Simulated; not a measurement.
# ZnBr3: competing structures

All numbers below come from DFT PBE, scalar-relativistic, plane waves, PAW. All cells share a 420 eV cutoff and Γ-centred k meshes spaced at most about 0.3 Å⁻¹ (about 0.25 or finer for metals, 2π included). No spin polarisation.

Energies over the elements count from the elements' standard structures at the same level, with no fitted energy shifts. The references include crystalline Br.

Temperature and zero-point effects are left out. The comparison covers the computed candidates alone. Weakly bound directions are ill-defined at this level, which has no dispersion term (P4/mmm, I4/mmm), and this can change margins and order among such cells. In P4/mmm, I4/mmm, Pm-3m an odd number of electrons in the primitive cell allows no gap without spin; a larger cell or a magnetic state could open one. The reference form of Br is held partly by dispersion forces, which this level lacks.

Invented guesses were relaxed alike, and ends that match in structure were merged. ΔE counts from the first row. Coordination counts Br atoms around Zn (those within 1.25 times the shortest such distance or 1.15 times the sum of covalent radii; the shortest distance is added where it is long for a bond). The ends were matched against large subsets of the Crystallography Open Database and the Materials Project, so a missing match doesn't prove that a structure is unreported.

| # | reached from | type and space group | atoms | Å³/atom | coordination | ΔE (meV/atom) | gap on mesh (eV) | in databases |
| --- | --- | --- | --- | --- | --- | --- | --- | --- |
| 1 | random cell | P4/mmm (No. 123) | 4 | 47.2 | Zn 2 | 0 | 0.00 | no match |
| 2 | TiAl3 (D0_22) type (I4/mmm) | I4/mmm (No. 139) | 4 | 30.4 | Zn 4 | 124 | 0.00 | no match |
| 3 | Cu3Au (L1_2) type (Pm-3m) | Pm-3m (No. 221) | 4 | 25.8 | Zn 12 from 3.3 Å | 532 | 0.00 | no match |

The lowest: Space group P4/mmm (No. 123), tetragonal, a = 4.833 Å, c = 8.090 Å. Around Zn lie 2 Br at 2.21 Å; Br on a site of symmetry 4mm has 1 Zn at 2.21 Å and 5 Br at 3.67–3.88 Å; around Br on a site of symmetry 4/mmm lie 8 Br at 3.88 Å (long contacts). Its energy over the elements is −0.14 eV/atom. A negative formation energy is needed for stability but isn't enough: competing phases decide. An observed structure of this formula, if there is one, may be missing.

```cif
data_structure
_symmetry_space_group_name_H-M 'P4/mmm'
_symmetry_Int_Tables_number 123
_cell_length_a 4.8325
_cell_length_b 4.8325
_cell_length_c 8.0896
_cell_angle_alpha 90.000
_cell_angle_beta 90.000
_cell_angle_gamma 90.000
_cell_volume 188.92
loop_
_atom_site_label
_atom_site_type_symbol
_atom_site_symmetry_multiplicity
_atom_site_Wyckoff_symbol
_atom_site_fract_x
_atom_site_fract_y
_atom_site_fract_z
_atom_site_occupancy
Zn1 Zn 1 a 0.00000 0.00000 0.00000 1
Br1 Br 2 g 0.00000 0.00000 0.27311 1
Br2 Br 1 d 0.50000 0.50000 0.50000 1
```

The second: Space group I4/mmm (No. 139), tetragonal, a = 4.014 Å, c = 15.107 Å. Zn is surrounded by 4 Br at 2.84 Å; around Br on a site of symmetry 4/mmm lie 4 Zn at 2.84 Å; Br on a site of symmetry -4m2 is surrounded by 4 Br at 2.84 Å. Counting Br atoms around Zn, the first has Zn 2 and the second has Zn 4. Cells relaxed within their symmetry can be saddle points. Some structure types and database cells were kept out of the candidates from the start, so a known form may be missing.
